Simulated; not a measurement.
Ni2Si (Co2Si type, space group Pnma)

```yaml
crystal:
  lattice:
    - [5.01985, 0.00000, 0.00000]
    - [0.00000, 3.73130, 0.00000]
    - [0.00000, 0.00000, 7.07663]
  atoms:
    - { symbol: Ni, position: [0.54070, 0.25000, 0.79598] }
    - { symbol: Ni, position: [0.04070, 0.25000, 0.70402] }
    - { symbol: Ni, position: [0.45930, 0.75000, 0.20402] }
    - { symbol: Ni, position: [0.95930, 0.75000, 0.29598] }
    - { symbol: Ni, position: [0.16955, 0.25000, 0.06030] }
    - { symbol: Ni, position: [0.66955, 0.25000, 0.43970] }
    - { symbol: Ni, position: [0.83045, 0.75000, 0.93970] }
    - { symbol: Ni, position: [0.33045, 0.75000, 0.56030] }
    - { symbol: Si, position: [0.71295, 0.25000, 0.11462] }
    - { symbol: Si, position: [0.21295, 0.25000, 0.38538] }
    - { symbol: Si, position: [0.28705, 0.75000, 0.88538] }
    - { symbol: Si, position: [0.78705, 0.75000, 0.61462] }
```

The slice is a (001) plane (indices of the conventional cell) through the point (0.787, 0.750, 0.615) (fractional), spanned by u = [010] and v = [100] in vectors of this cell: u (3.73 Å) and v (5.02 Å, at 90° to u). It covers one period; positions are fractions (u, v).

Calculation: PBE (plane waves to 420 eV, PAW, scalar-relativistic). k mesh 8×10×6. Near the nuclei the fields are pseudised (PAW); where an atom keeps semicore shells as valence, they peak there. Ni2Si is run without spin polarisation. Ni2Si was relaxed with its symmetry unable to fall. Relaxed Ni2Si has the space group of a phase filed in the COD or a table of measured cells, and wasn't matched to it further.

Problem. Sketch the valence electron density on this plane as a map.

Solution. 
| v \ u | 0.00 | 0.13 | 0.27 | 0.40 | 0.53 | 0.67 | 0.80 | 0.93 |
|---|---|---|---|---|---|---|---|---|
| 0.90 | -0.6 | -0.4 | -0.4 | -0.6 | -0.6 | -0.5 | -0.4 | -0.5 |
| 0.80 | -0.4 | -0.4 | -0.6 | -0.6 | -0.6 | -0.6 | -0.5 | -0.4 |
| 0.70 | -0.1 | -0.4 | -0.6 | -0.7 | -0.7 | -0.7 | -0.5 | -0.2 |
| 0.60 | 1.0 | 0.3 | -0.5 | -0.8 | -0.8 | -0.7 | -0.2 | 0.8 |
| 0.50 | 1.1 | 0.4 | -0.5 | -0.7 | -0.7 | -0.6 | -0.2 | 0.9 |
| 0.40 | 0.0 | -0.3 | -0.5 | -0.4 | -0.3 | -0.5 | -0.5 | -0.1 |
| 0.30 | -0.6 | -0.6 | -0.5 | 0.1 | 0.3 | -0.3 | -0.6 | -0.6 |
| 0.20 | -0.5 | -0.5 | -0.4 | 0.1 | 0.3 | -0.2 | -0.5 | -0.5 |
| 0.10 | -0.6 | -0.4 | -0.4 | -0.4 | -0.4 | -0.4 | -0.4 | -0.5 |
| 0.00 | -1.3 | -0.5 | -0.4 | -0.5 | -0.6 | -0.5 | -0.4 | -1.0 |

Values: log₁₀ of the valence density in e/Å³. The scale is logarithmic, as a density can span decades between atoms and voids.
